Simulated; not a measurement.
Phonons of a relaxed structure of W by density-functional perturbation theory (low response-accuracy setting, no LO–TO term) at Γ and zone-boundary points with q components 0 or ½ of the primitive reciprocal vectors. Level of theory: PBE (plane waves to 420 eV, PAW, scalar-relativistic). Γ-centred k-mesh 20×20×20, Fermi–Dirac smearing 0.05 eV. The values are rounded to 5 cm⁻¹; in metals and narrow-gap cells they move by 10 % and more with mesh and smearing.

```
CELL_PARAMETERS angstrom
     -1.59183     1.59183     1.59183
      1.59183    -1.59183     1.59183
      1.59183     1.59183    -1.59183
ATOMIC_POSITIONS crystal
  W  0.00000 0.00000 0.00000
```

Space group Im-3m (No. 229), bcc (W type).

| q | wavenumbers (cm⁻¹; i marks imaginary) |
|---|---|
| Γ | 0 (×3) |
| N (½, 0, 0) | 135, 145, 215 |
| H (½, ½, ½) | 180 (×3) |

No instability shows at these points (nothing beyond 15i cm⁻¹, the threshold used here). Other wavevectors were not sampled, so this does not prove stability.

No spin polarisation in the result.
